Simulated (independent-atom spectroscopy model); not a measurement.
Simulated for a thin foil from relativistic binary-encounter-Bethe cross sections with tabulated yields, Coster-Kronig feeding and branching; no absorption or detector response. Only a fixed set of main lines is modelled (Kα, Kβ; from Sc Lℓ, Lη, Lα, Lβ1-4,6,15, Lγ1-3; from Gd Mα and Mβ, which are rough), and Siegbahn partners within 80 eV are merged at their weighted mean. Lines under 0.5 % are left out. Conditions: 200 keV beam, spectrum up to 20 keV.

Problem. Every element of the compound shows at least one peak. Which elements are present, and in what ratio?

```
energy (keV)  relative intensity
       2.634                 3.7
       2.806                 1.1
       2.905                 1.2
       2.984               100.0
       3.151                38.0
       3.223                 9.4
       3.256                0.71
       3.286                33.1
       3.348                 9.1
       3.487                13.0
       3.520                 3.6
       3.559                 3.4
       3.714                 3.6
       3.747                 1.7
       3.922                 1.5
       4.160                0.64
```

In this model the signal per atom, relative to the largest, is 1.00 for the peak at 2.984, 0.994 for the peak at 3.286.

Solution. InAg₃. Assignments: 2.634 Ag Lℓ, 2.806 Ag Lη, 2.905 In Lℓ, 2.984 Ag Lα1,2, 3.151 Ag Lβ1, 3.223 Ag Lβ3,4, 3.256 Ag Lβ6, 3.286 In Lα1,2, 3.348 Ag Lβ2,15, 3.487 In Lβ1, 3.520 Ag Lγ1, 3.559 In Lβ3,4, 3.714 In Lβ2,15, 3.747 Ag Lγ2,3, 3.922 In Lγ1, 4.160 In Lγ2,3. Intensity over signal per atom gives Ag 100.0/1.00 ≈ 100, In 33.1/0.994 ≈ 33, in the ratio 3 : 1.
